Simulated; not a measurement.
Be$_{3}$N$_{2}$ (space group P6_3/mmc)

```xyz
10
Lattice="2.8371 0.0000 0.0000 -1.4186 2.4570 0.0000 0.0000 0.0000 9.7096" Properties=species:S:1:pos:R:3 pbc="T T T"
Be     0.0000     1.6380     0.7598
Be     1.4186     0.8190     8.9498
Be     1.4186     0.8190     5.6146
Be     0.0000     1.6380     4.0950
Be     0.0000     0.0000     2.4274
Be     0.0000     0.0000     7.2822
N      0.0000     0.0000     0.0000
N      0.0000     0.0000     4.8548
N      0.0000     1.6380     2.4274
N      1.4186     0.8190     7.2822
```

The volume is varied about the relaxed value V₀ at fixed cell shape. The atoms relax within the cell's symmetry.

Computed with PBEsol (plane waves to 420 eV, PAW, scalar-relativistic). k mesh 13×13×4 (Γ-centred), Fermi-Dirac smearing 0.05 eV. Energies are smeared free energies. With the shape held, the modulus is that of even scaling; a crystal free to change shape is softer. Be3N2 was relaxed with its symmetry unable to fall. This structure of Be3N2 comes from the Materials Project and wasn't matched to a measured cell, so whether it has been observed is unchecked; the measured ambient cells at hand have space group No. 206. The zero of ΔE is the relaxed starting cell.

```
V (Å³/atom)  ΔE (meV/atom)
-----------  -------------
6.362                 18.3
6.430                 12.5
6.498                  7.9
6.565                  4.4
6.633                  1.9
6.701                  0.5
6.768                  0.0
6.836                  0.5
6.904                  1.8
6.971                  4.0
7.039                  7.0
7.107                 10.7
7.174                 15.2
```

**Question.** What is the fitted pressure derivative B₀′?

**Answer.** 3.6.

**Question.** What bulk modulus at fixed cell shape B₀ follows from a third-order Birch-Murnaghan fit?

**Answer.** 219 GPa.

(A scan under strain: stresses follow from slopes of the energy per volume, elastic moduli from its curvatures.)
